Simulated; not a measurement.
**BaHf₃H₂ and its competing phases**

Theory: DFT PBE, scalar-relativistic, plane waves, PAW. Settings: cutoff 420 eV, Γ-centred meshes spaced at most about 0.3 Å⁻¹, and about 0.25 Å⁻¹ or finer for metals (2π included), Gaussian smearing. No spin polarisation.

Formation energies are uncorrected and refer to the elements' standard structures at the same level (H₂ as a molecule).

Temperature and zero-point effects are left out. These runs have no spin–orbit coupling, which can matter for Hf. With hydrogen, zero-point motion can shift formation energies by some tens of meV/atom.

The competitors are the elements and 3 reference phases of this chemical system (from databases or known types: BaH2, HfH2, HfH3), relaxed at the same level; other known phases may be missing.

The candidate was reached from: random cell.

Space group I4/mmm (No. 139). a = 4.920 Å, b = 4.920 Å, c = 8.886 Å, α = 90.00°, β = 90.00°, γ = 90.00°
```tsv
atom	site	symmetry	x	y	z
Ba	2a	4/mmm	0.0000	0.0000	0.0000
Hf	4d	-4m2	0.0000	0.5000	0.2500
Hf	2b	4/mmm	0.5000	0.5000	0.0000
H	4c	mmm.	0.0000	0.5000	0.0000
```

The lowest competing mixture at this composition:

| phase | space group | source | share of atoms | ΔE_f (eV/atom) |
| --- | --- | --- | --- | --- |
| Hf | - | element | 0.5000 | -0.0012 |
| BaH2 | Pnma (No. 62) | Materials Project | 0.5000 | -0.511 |

The lowest database cell of Hf (-0.0012) lies slightly below the reference, hence the non-zero entry.

**Question.** What are the hull's energy here, the candidate's formation energy and its margin?

**Answer.** The hull lies at -0.256 eV/atom, the weighted sum of the last column. The candidate has 0.250 eV/atom, which is 0.51 eV/atom above it. The candidate matches no cell in the subsets of the Crystallography Open Database and the Materials Project at hand. A phase this far over the hull is unlikely to be made.
